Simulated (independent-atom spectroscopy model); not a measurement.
## NdSb: calculated X-ray and electron spectroscopy data

Density 6.967 g/cm³ (from a cell in the Crystallography Open Database); formula mass 266 g/mol; mass fractions Nd 54.2 %, Sb 45.8 %.

**X-ray optical constants.** With n = 1 − δ + iβ, δ and β are computed by summing Henke factors over the formula unit; they are rough near edges. The attenuation length counts photoabsorption alone, and no critical angle is given where β exceeds 0.3 δ.

```
hν (eV)          δ          β  attenuation length (μm)  critical angle (°)
   64.4  3.160e-02  6.402e-02                   0.0239                   –
  91.84  4.034e-02  3.910e-02                   0.0275                   –
    287  5.616e-03  1.818e-03                    0.189                   –
    521  5.887e-04  6.200e-04                    0.305                   –
  676.8  1.343e-03  9.082e-04                    0.161                   –
 5414.7  3.739e-05  5.729e-06                     3.18               0.495
 6403.8  2.629e-05  4.957e-06                     3.11               0.415
 6930.3  2.312e-05  4.464e-06                     3.19               0.390
  11600  8.958e-06  7.570e-07                     11.2               0.243
12398.4  7.845e-06  5.919e-07                     13.4               0.227
```

The total electron density is 1.75 per Å³.

**Photoelectron survey.** Peak areas are calculated for a homogeneous solid (computed cross sections, dipole angular factors, TPP-2M paths, tabulated binding energies of the elements, no chemical shifts). The TPP-2M gap parameter is set to 0, which shortens the paths if the solid is an insulator. Listed are full shells bound by more than 14 eV, with kinetic energy above 150 eV and area above 1 % of the strongest (a doublet is listed only if both partners pass the cuts on binding and kinetic energy, and then whole if its stronger partner passes 1 %); Auger lines and the 2s levels of N, O and F are left out, and shallow levels are bands in real solids.

Conditions: photon energy 1486.7 eV, 45° between source and analyser.

```tsv
binding energy (eV)	assignment	relative intensity
21.1	Nd 5p	3.9
32.1	Sb 4d5/2	10.9
33.3	Sb 4d3/2	7.5
37.5	Nd 5s	1.3
95.6	Sb 4p	15.4
120.5	Nd 4d	44.9
153.2	Sb 4s	4.2
224.6	Nd 4p3/2	16.5
243.3	Nd 4p1/2	7.8
319.2	Nd 4s	6.1
528.2	Sb 3d5/2	70.1
537.5	Sb 3d3/2	48.1
766.4	Sb 3p3/2	33.2
812.7	Sb 3p1/2	15.4
940.0	Sb 3s	8.8
980.4	Nd 3d5/2	100.0
1003.3	Nd 3d3/2	67.6
```

**Electron-excited X-ray lines.** Simulated for a thin foil from relativistic binary-encounter-Bethe cross sections with tabulated yields, Coster-Kronig feeding and branching; no absorption or detector response. Only a fixed set of main lines is modelled (Kα, Kβ; from Sc Lℓ, Lη, Lα, Lβ1-4,6,15, Lγ1-3; from Gd Mα and Mβ, which are rough), and Siegbahn partners within 80 eV are merged at their weighted mean. Lines under 0.5 % are left out.

Conditions: 120 keV beam, spectrum up to 20 keV.

```
energy (keV)  assignment  relative intensity
       3.188       Sb Lℓ                 3.8
       3.437       Sb Lη                 1.2
       3.604    Sb Lα1,2               100.0
       3.844      Sb Lβ1                43.6
       3.915    Sb Lβ3,4                16.7
       3.980      Sb Lβ6                0.78
       4.101   Sb Lβ2,15                12.6
       4.349      Sb Lγ1                 5.6
       4.600    Sb Lγ2,3                 3.4
       4.633       Nd Lℓ                 3.5
       5.146       Nd Lη                 1.0
       5.228    Nd Lα1,2                87.5
       5.722      Nd Lβ1                38.1
       5.723      Nd Lβ4                 5.7
       5.829      Nd Lβ3                 8.5
       5.893      Nd Lβ6                0.80
       6.090   Nd Lβ2,15                14.4
       6.604      Nd Lγ1                 6.5
       6.894    Nd Lγ2,3                 3.4
```

**Electron mean free paths.** Computed with TPP-2M (inelastic) and free-atom Dirac partial waves (elastic, transport); the effective attenuation length for overlayers is L = λ(1 − 0.738 ω) with albedo ω = λ/(λ + λ_tr). The TPP-2M gap parameter is set to 0, which shortens the paths if the solid is an insulator. Both formulas are extrapolated above 2 keV.

TPP-2M valence count per formula unit: 14; free-electron plasmon energy 17.4 eV.

```
energy (eV)  inelastic λ (nm)  elastic (nm)  transport (nm)  albedo  attenuation length (nm)
        100             0.520         0.377            1.42   0.269                    0.417
        500              1.24         0.705            2.69   0.315                    0.949
       1140              2.26          1.06            5.99   0.274                     1.80
       1400              2.65          1.18            7.57   0.259                     2.14
       2000              3.50          1.42            11.7   0.231                     2.91
       3000              4.85          1.77            19.8   0.197                     4.15
       6630              9.32          2.82            60.8   0.133                     8.41
       8000              10.9          3.16            80.0   0.120                     9.95
```
